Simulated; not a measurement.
NbIr (L1₀ or tetragonal B2, P4/mmm) under volume change, DFT-PBEsol with PAW potentials, shape and atoms relaxed at each volume.

```tsv
V (Å³/atom)	E − E(relaxed) (meV/atom)	P (GPa)
14.158	130.8	32.55
14.624	54.9	19.91
15.091	13.0	9.15
15.558	0.0	0.00
16.024	11.7	-7.79
16.491	44.2	-14.39
16.958	94.5	-19.97
```

Task: What does a third-order Birch–Murnaghan fit give for V₀, B₀ and B′?

Result: V₀ = 15.56 Å³/atom, B₀ = 280 GPa, B′ = 4.4.

The workflow started from an entry of the Crystallography Open Database (COD). Its standing as an ambient phase is unchecked. The PBEsol relaxation kept the symmetry of its start; its stability against distortions is not shown here. The run is not spin-polarised. Spin–orbit coupling is left out wherever it is not named.

Potentials: the later of the program's two PAW sets.
